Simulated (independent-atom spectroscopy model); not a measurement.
Model calculation of the refractive index n = 1 − δ + i β from Henke atomic scattering factors, independent atoms; the tables cover 30 eV to 30 keV.

The intended calculation: ZrN, density 7.09 g/cm³, photon energy 6930.3 eV.

Question: This was typed. What does the program do?

```yaml
formula: ZrN
density: 7090   # g/cm3
photon_energy: 6930.3   # eV
```

Answer: It runs and returns δ = 2.740e-02, β = 1.734e-03. The density was typed in kg/m³, 1000 times too large, and δ and β scale with it. The sound input gives δ = 2.740e-05 and β = 1.734e-06.
